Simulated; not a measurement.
AlB₂:
```
CELL_PARAMETERS angstrom
      3.00917     0.00000     0.00000
     -1.50458     2.60601     0.00000
      0.00000     0.00000     3.28022
ATOMIC_POSITIONS crystal
  Al 0.00000 0.00000 0.00000
  B  0.66667 0.33333 0.50000
  B  0.33333 0.66667 0.50000
```

Relaxed with PBE. Special points in fractions of this cell's reciprocal vectors: Γ (0.000, 0.000, 0.000); M (0.500, 0.000, 0.000); K (0.333, 0.333, 0.000); A (0.000, 0.000, 0.500); L (0.500, 0.000, 0.500); H (0.333, 0.333, 0.500).

**Question.** List the band energies nearest the Fermi level at these points for plane-wave PAW PBE.

**Answer.** In eV from the Fermi level; about four levels below and three above (degenerate sets whole), none deeper than 8.9 eV; … stands for higher levels left out; points with the same levels are listed once.

| k | below | above |
|---|---|---|
| Γ | -5.23 -1.64 -1.64 -0.75 | 3.34 3.34 6.84 |
| M | -4.68 -1.48 | 0.99 1.27 3.22 |
| K | – | 0.21 0.21 4.13 4.13 |
| A | -1.00 -1.00 | 4.45 4.45 6.37 |
| L | -6.92 -5.12 -4.00 | 3.62 4.72 4.74 |
| H | -8.12 -5.23 -5.23 -1.68 | 8.85 … |

Space group P6/mmm. Symmetry was held in the PBE relaxation.

Potentials: the later of the program's two PAW sets.
